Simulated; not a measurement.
# PaSb in the NiAs-type structure

Method: PBEsol, scalar-relativistic; collinear spin; PAW, 420 eV, 8×8×4 k-mesh, Gaussian smearing of 0.05 eV. The datasets are the program's generated set soft_2.

```
Pa Sb
1.0
     4.29286    0.00000    0.00000
    -2.14643    3.71773    0.00000
     0.00000    0.00000    7.29013
Pa Sb
2 2
Direct
  0.00000 0.00000 0.00000
  0.00000 0.00000 0.50000
  0.33333 0.66667 0.25000
  0.66667 0.33333 0.75000
```

This is a trial structure: such lanthanide and actinide compounds mostly take the rock-salt structure.

Magnetic state: non-magnetic, site spin moments none.

The cell above was scaled in volume, and shape and atoms were relaxed at each volume within its symmetry. Energies are counted from the cell above.

```json
{"V (Å³/atom)": "27.92", "ΔE (meV/atom)": "12.2", "P (GPa)": "3.7", "largest moment (μB)": "0.12"}
{"V (Å³/atom)": "28.51", "ΔE (meV/atom)": "2.4", "P (GPa)": "1.8", "largest moment (μB)": "0.16"}
{"V (Å³/atom)": "29.09", "ΔE (meV/atom)": "0.0", "P (GPa)": "0.0", "largest moment (μB)": "0.00"}
{"V (Å³/atom)": "29.67", "ΔE (meV/atom)": "2.0", "P (GPa)": "-1.6", "largest moment (μB)": "0.25"}
{"V (Å³/atom)": "30.25", "ΔE (meV/atom)": "10.4", "P (GPa)": "-3.0", "largest moment (μB)": "0.29"}
```

(1) Can a bulk modulus be trusted from these points?

Answer:

(1) No. The site moments jump between neighbouring points, so the points belong to different magnetic states and not to one curve.

The magnetic state changes along the curve.

Scalar-relativistic only: spin–orbit splittings of the heavy atoms' levels are missing. The starting moments died out; a magnetic state reached from other starts isn't excluded. The run is a metal.

Run times: 5 of the runs behind this (inputs of 4 atoms) took 24 to 30 s of wall time each (median 29 s), on 4 threads (processor not recorded). The program was a development build.
